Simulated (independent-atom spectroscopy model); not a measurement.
Calculated for a thin film: kinematic factor at the mean atomic weight, Rutherford cross section in the laboratory frame with L'Ecuyer screening, area = atoms × cross section. Energy loss, isotope splitting and nuclear resonances are left out, resolution is ideal, and atoms about as light as the ion give no peak. Conditions: 3 MeV ⁷Li ions, scattering angle 150°.

Task: Every element of the compound shows at least one peak. Which elements are present, and in what ratio?

| energy (keV) | relative intensity |
| --- | --- |
| 1110 | 5.2 |
| 1807 | 4.9 |
| 1916 | 100.0 |

In this model the signal per atom, relative to the largest, is 0.196 for the peak at 1110, 0.730 for the peak at 1807, 1.00 for the peak at 1916.

Result: Al₄CrNi₁₅. Assignments: 1110 Al, 1807 Cr, 1916 Ni. Intensity over signal per atom gives Al 5.2/0.196 ≈ 27, Cr 4.9/0.730 ≈ 6.7, Ni 100.0/1.00 ≈ 100, in the ratio 4 : 1 : 15.
